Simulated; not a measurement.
MnGe (CsCl type, Pm-3m) at seven volumes, the unnamed program at the PBEsol level (PAW), scaled uniformly. One row is withheld.

```json
[
 {"V (Å³/atom)": "11.024", "P (GPa)": "22.20"},
 {"V (Å³/atom)": "11.388", "P (GPa)": "13.56"},
 {"V (Å³/atom)": "11.751", "P (GPa)": "6.21"},
 {"V (Å³/atom)": "12.114", "P (GPa)": "0.00"},
 {"V (Å³/atom)": "12.478", "P (GPa)": "-5.26"},
 {"V (Å³/atom)": "12.841", "P (GPa)": "?"},
 {"V (Å³/atom)": "13.205", "P (GPa)": "-13.06"}
]
```

### Question
Fit the shown pressures and predict the withheld one.

### Answer
P = (3/2)B₀(x^(7/2) − x^(5/2))[1 + (3/4)(B′ − 4)(x − 1)] with x = (V₀/V)^(2/3). Least squares on the six rows gives V₀ = 12.115 Å³/atom, B₀ = 187 GPa, B′ = 4.85. At V = 12.841, x = 0.9619 and P = -9.45 GPa. The run itself gave -9.68 GPa.

A made-up cell: these elements were put on the sites of a structure type; neither database checked (COD, Materials Project) lists it. Its standing as an ambient phase is unchecked. The cell was relaxed with PBEsol under the symmetry of its start; its stability against distortions is not shown here. Spin order of the final state: ferromagnetic, chosen from 4 collinear starts compared on coarse meshes (ties went to the first, and starts can fall back to one state), not a proven ground state.

Potentials: the earlier of the program's two PAW sets. The files were generated under PBE; for other functionals the program regenerates the frozen cores, and for LDA and PBEsol the local potential too.
